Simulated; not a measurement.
SiO2 (rutile, space group No. 136) under volume change, plane-wave PAW PBEsol, shape and atoms relaxed at each volume.

```json
[
 {"V (Å³/atom)": "7.147", "E − E(relaxed) (meV/atom)": "(withheld)", "P (GPa)": "(withheld)", "gap on the k-mesh (eV)": "(withheld)"},
 {"V (Å³/atom)": "7.382", "E − E(relaxed) (meV/atom)": "(withheld)", "P (GPa)": "(withheld)", "gap on the k-mesh (eV)": "(withheld)"},
 {"V (Å³/atom)": "7.618", "E − E(relaxed) (meV/atom)": "6.7", "P (GPa)": "9.42", "gap on the k-mesh (eV)": "5.84"},
 {"V (Å³/atom)": "7.853", "E − E(relaxed) (meV/atom)": "0.0", "P (GPa)": "0.00", "gap on the k-mesh (eV)": "5.36"},
 {"V (Å³/atom)": "8.089", "E − E(relaxed) (meV/atom)": "5.9", "P (GPa)": "-7.76", "gap on the k-mesh (eV)": "4.93"},
 {"V (Å³/atom)": "8.325", "E − E(relaxed) (meV/atom)": "22.1", "P (GPa)": "-13.99", "gap on the k-mesh (eV)": "4.56"},
 {"V (Å³/atom)": "8.560", "E − E(relaxed) (meV/atom)": "46.3", "P (GPa)": "-18.76", "gap on the k-mesh (eV)": "4.24"}
]
```

Task: Complete the blanks.

Result: 
- 7.147, E − E(relaxed) (meV/atom): 68.6
- 7.147, P (GPa): 34.09
- 7.147, gap on the k-mesh (eV): 6.66
- 7.382, E − E(relaxed) (meV/atom): 28.6
- 7.382, P (GPa): 20.71
- 7.382, gap on the k-mesh (eV): 6.37

Task: What does a third-order Birch–Murnaghan fit give for V₀, B₀ and B′?

Result: V₀ = 7.85 Å³/atom, B₀ = 279 GPa, B′ = 5.5.

Task: How does the gap respond to compression, from a straight-line fit against ln V over the whole series?

Result: dE_g/d ln V ≈ -14.0 eV on average over the series, so −(dE_g/d ln V)/B₀ ≈ 50 meV/GPa is a rough pressure coefficient (for the gap sampled on this mesh). The slope right at equilibrium is somewhat steeper.

Space group P4_2/mnm (rutile). This is a known high-pressure phase of the composition, computed here without temperature; the reference cell is at zero pressure. It was relaxed with PBEsol under the symmetry of its start; its stability against distortions is not shown here.

Potentials: the earlier of the program's two PAW sets. The files were generated under PBE; for other functionals the program regenerates the frozen cores, and for LDA and PBEsol the local potential too.
